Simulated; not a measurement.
# MnB3C3 and its competing phases

These are results of DFT PBE, scalar-relativistic, plane waves, PAW, not measurements. All cells share a 420 eV cutoff and Γ-centred k meshes spaced about 0.3 Å⁻¹ or finer (0.25 for metals, 2π included). Spin is collinear.

Energies over the elements count from the elements' standard structures at the same level, with no fitted energy shifts.

These are static total energies at zero pressure. The reference form of C is held partly by dispersion forces, which this level lacks. The magnetic state reached may not be the lowest.

The competitors are the elements and 12 reference phases of this chemical system (from databases or known types, among them B13C2, B4C, B6C, Mn23C6, Mn2B, Mn3B4, Mn3C, Mn5C2), relaxed at the same level; other known phases may be missing.

The candidate was reached from: a cell proposed by chemical analogy.

```cif
data_structure
_symmetry_space_group_name_H-M 'P6_3/mcm'
_symmetry_Int_Tables_number 193
_cell_length_a 4.7034
_cell_length_b 4.7034
_cell_length_c 6.0723
_cell_angle_alpha 90.000
_cell_angle_beta 90.000
_cell_angle_gamma 120.000
_cell_volume 116.34
loop_
_atom_site_label
_atom_site_type_symbol
_atom_site_symmetry_multiplicity
_atom_site_Wyckoff_symbol
_atom_site_fract_x
_atom_site_fract_y
_atom_site_fract_z
_atom_site_occupancy
Mn1 Mn 2 b 0.00000 0.00000 0.50000 1
B1 B 6 g 0.65764 0.00000 0.75000 1
C1 C 6 g 0.67664 0.67664 0.75000 1
```

The lowest competing mixture at this composition:

| phase | space group | source | share of atoms | ΔE_f (eV/atom) |
| --- | --- | --- | --- | --- |
| C | - | element | 0.4286 | -0.0002 |
| MnB | Pnma (No. 62) | COD | 0.0952 | -0.489 |
| MnB4 | Pnnm (No. 58) | Materials Project | 0.4762 | -0.281 |

The lowest database cell of C (-0.0002) lies slightly below the reference, hence the non-zero entry.

Q: What are the hull's energy here, the candidate's formation energy and its margin?

A: The hull lies at -0.180 eV/atom, the weighted sum of the last column. The candidate has 0.001 eV/atom, which is 181 meV/atom above it. The candidate matches no cell in the subsets of the Crystallography Open Database and the Materials Project at hand. It is metastable at best. Phonons aren't part of this comparison. It carries parallel moments up to 1.6 μB.
